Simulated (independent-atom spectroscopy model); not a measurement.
## ErFe₁₀Re₂: ion backscattering

Material: ErFe₁₀Re₂, density 10.671 g/cm³ (from a DFT-relaxed cell). Simulated ion backscattering from a thin film (Rutherford cross sections with L'Ecuyer screening, mean atomic weights, no energy loss or resonances); ideal resolution, and atoms about as light as the ion give no peak.

Input settings:

```yaml
task: "rbs"
elements: ["Er", "Fe", "Re"]
counts: [1, 10, 2]
density: 10.671   # g/cm^3
ion: "H"
ion_energy: 0.1   # MeV
scattering_angle: 170   # deg
```

Conditions: 0.1 MeV ¹H ions, scattering angle 170°.

| energy (keV) | assignment | relative intensity | kinematic factor | cross section (b/sr) |
| --- | --- | --- | --- | --- |
| 93.1 | Fe | 68.4 | 0.9309 | 85.5 |
| 97.6 | Er | 42.0 | 0.9764 | 525 |
| 97.9 | Re | 100.0 | 0.9788 | 625 |

Question: How do the shares of the listed intensity compare with the atomic fractions?

Answer: Re: 47.5 % of the intensity, 15.4 % of the atoms; Fe: 32.5 % of the intensity, 76.9 % of the atoms; Er: 20.0 % of the intensity, 7.7 % of the atoms. The Rutherford cross section grows roughly as Z².
